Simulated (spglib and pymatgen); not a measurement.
Space group R-3m, hexagonal axes (No. 166); a = b = 4.0456 Å, c = 23.0249 Å, α = β = 90.00°, γ = 120.00°

```csv
atom,site,symmetry,x,y,z
Ba,6c,3m,0.0000,0.0000,0.2681
N,3a,-3m,0.0000,0.0000,0.0000
```

Task: Which lines does a powder of this crystal give with Co Kα radiation (λ = 1.79026 Å)?

Result: Simulated powder pattern, Co Kα, λ = 1.79026 Å (kinematic, ideal powder, no thermal factors, no anomalous dispersion; the 30 strongest lines at most, above 1 %, up to 2θ = 90°):

```csv
2θ (°),d (Å),I/Imax (%),hkl
13.40,7.675,44,(0003)
26.98,3.837,29,(0006)
30.98,3.352,100,(0 1 -1 2)
34.81,2.993,80,(1 0 -1 4)
37.45,2.788,17,(0 1 -1 5)
40.96,2.558,12,(0009)
43.84,2.398,27,(1 0 -1 7)
47.47,2.224,16,(0 1 -1 8)
52.53,2.023,30,(1 1 -2 0)
54.47,1.956,7.2,(1 1 -2 3)
55.45,1.924,3.3,(1 0 -1 10)
59.76,1.797,19,(0 1 -1 11)
60.03,1.789,20,(1 1 -2 6)
62.24,1.732,15,(2 0 -2 2)
64.57,1.676,13,(0 2 -2 4)
66.28,1.637,3.4,(2 0 -2 5)
68.68,1.587,17,(1 1 -2 9)
68.99,1.581,11,(1 0 -1 13)
70.75,1.546,6.6,(0 2 -2 7)
71.34,1.535,4.0,(0 0 0 15)
73.48,1.496,4.5,(2 0 -2 8)
79.89,1.394,1.3,(0 2 -2 10)
80.03,1.392,1.0,(1 1 -2 12)
83.57,1.343,7.5,(2 0 -2 11)
85.75,1.316,13,(1 2 -3 2)
87.83,1.291,12,(2 1 -3 4)
89.39,1.273,3.4,(1 2 -3 5)
```

Coordinates from mp-1892 of the Materials Project (computed, not measured). Worked out with spglib and pymatgen to 0.01 Å.
